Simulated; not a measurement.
The relaxed structure here is a generated cell of Be: the first start was made by placing the elements on the sites of a structure type, and the end was not matched to a known phase here, so it may be hypothetical. Known forms of Be include space group No. 194.

One stationary structure of Be. Level of theory: r2SCAN (plane waves to 500 eV, PAW, scalar-relativistic).

```
CELL_PARAMETERS angstrom
     -1.24981     1.24981     1.24981
      1.24981    -1.24981     1.24981
      1.24981     1.24981    -1.24981
ATOMIC_POSITIONS crystal
  Be 0.00000 0.00000 0.00000
```

**Question.** Determine the symmetry and give the standard cell with its independent sites.

**Answer.** Space group Im-3m (No. 229); a = 2.500 Å, b = 2.500 Å, c = 2.500 Å, α = 90.00°, β = 90.00°, γ = 90.00°

```tsv
atom	site	symmetry	x	y	z
Be	2a	m-3m	0.0000	0.0000	0.0000
```

This is the bcc (W type).

**Question.** Give the shortest distances between elements (the closest pairs, up to four, under 3.6 Å).

**Answer.** Be–Be 2.16 Å.

The volume per atom is 7.81 Å³ and the density comes out as 1.92 g/cm³. The band gap comes out as zero (metallic). The density of states at the Fermi level comes out as about 0.074 states/eV/atom (0.05 eV Fermi–Dirac broadening, 26×26×26 k-mesh).

No spin polarisation in the result.

The run could not lose the symmetry of its start: the end is stationary, and may be a saddle point rather than a minimum.
